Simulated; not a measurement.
BeSe:
```yaml
crystal:
  lattice:
    - [0.00000, 2.54068, 2.54068]
    - [2.54068, 0.00000, 2.54068]
    - [2.54068, 2.54068, 0.00000]
  atoms:
    - { symbol: Be, position: [0.00000, 0.00000, 0.00000] }
    - { symbol: Se, position: [0.75000, 0.75000, 0.75000] }
```

Cartesian axes are those of the cell as given.

**Question.** Give the high-frequency dielectric tensor and the Born effective charge tensors of the independent atoms from DFPT, the unnamed program at the LDA level (PAW).

**Answer.** 
ε∞:
```
6.11  0.00  0.00
0.00  6.11  0.00
0.00  0.00  6.11
```
Z* of atom 1 (Be), rows: field, columns: displacement, in e:
```
1.48  0.00  0.00
0.00  1.48  0.00
0.00  0.00  1.48
```
Z* of atom 2 (Se), rows: field, columns: displacement, in e:
```
-1.48   0.00   0.00
 0.00  -1.48   0.00
 0.00   0.00  -1.48
```

Space group F-43m (zinc blende). Symmetry was held in the LDA relaxation; phonons on a q-mesh show no instability. Spin–orbit coupling is left out wherever it is not named.

Potentials: the earlier of the program's two PAW sets. The files were generated under PBE; for other functionals the program regenerates the frozen cores, and for LDA and PBEsol the local potential too.
